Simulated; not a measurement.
## YbMg in the CsCl-type structure

Method: r²SCAN, scalar-relativistic; no spin polarisation; PAW, 500 eV, Γ-centred 10×10×10 mesh, 0.05 eV Gaussian smearing. The datasets are the program's generated set soft_2.

```
Yb Mg
1.0
     3.85985    0.00000    0.00000
     0.00000    3.85985    0.00000
     0.00000    0.00000    3.85985
Yb Mg
1 1
Direct
  0.00000 0.00000 0.00000
  0.50000 0.50000 0.50000
```

The structure was built from a prototype; whether the compound forms in it isn't claimed.

The cell has space group Pm-3m (read at 0.01 Å). In it the stress is 0.00, 0.00, 0.00, 0.00, 0.00, 0.00 GPa and the largest force component 0.000 eV/Å. Each change below starts from this cell, without further relaxation. Stress is in GPa, positive in compression, in the order xx, yy, zz, yz, xz, xy; energies are counted from the cell above and are free energies with the smearing's entropy, which match forces and stress in a metal.

Problem. What happens when atom 1 (Yb) is moved by 0.12 Å along x?

Solution. The energy changes by 22.1 meV per cell, and the force on it along the shift is -0.368 eV/Å (−F/u = 3.06 eV/Å²). Stress: -0.03, 0.18, 0.18, 0.00, 0.00, 0.00.
| atom | Fx (eV/Å) | Fy | Fz |
| --- | --- | --- | --- |
| Yb1 | -0.368 | 0.000 | 0.000 |
| Mg2 | 0.368 | 0.000 | 0.000 |
In a harmonic crystal the energy would rise by −½F·u = ½ × 3.06 × 0.12² eV = 22.1 meV, which matches.

Problem. A single strain component, atoms carried along, gave the stress -0.47, -0.83, -0.47, 0.00, 0.00, 0.00. Which component, and about how large?

Solution. An engineering strain of 2 % in yy; the energy changes by 3.1 meV per cell.

Problem. All atoms and the cell are disturbed at random:
```xyz
2
Lattice="3.8767 -0.0109 0.0108 -0.0109 3.8122 0.0191 0.0108 0.0191 3.8134" Properties=species:S:1:pos:R:3 pbc="T T T"
Yb   -0.0644    0.0565   -0.0219
Mg    2.0027    1.8537    1.9436
```
Give the energy change, the stress and the forces.

Solution. 54.4 meV per cell; stress 0.63, 0.95, 1.11, -0.46, -0.10, -0.07 GPa.
```
atom  Fx (eV/Å)      Fy      Fz
 Yb1      0.420  -0.366   0.150
 Mg2     -0.420   0.366  -0.150
```

Without a U the 4f levels of Yb lie too near the Fermi level, so their share of the states there, and what hangs on it, is overstated. Scalar-relativistic only: spin–orbit splittings of the heavy atoms' levels are missing. Spin polarisation wasn't allowed in this run, so with an open shell this may not be the ground state.

Time and hardware: 4 timed runs behind this (r2SCAN single point; inputs of 2 atoms) took 16 s to 1.7 min of wall time each, on 2 threads of Arm Neoverse V1. Launch command: `dft run input.yaml --threads 2 --pin off --max-ram 2662MiB --backend cpu --events-out ev --progress --plain --runs-dir out`. The hosts were shared, so the times are rough. The program was a development build.
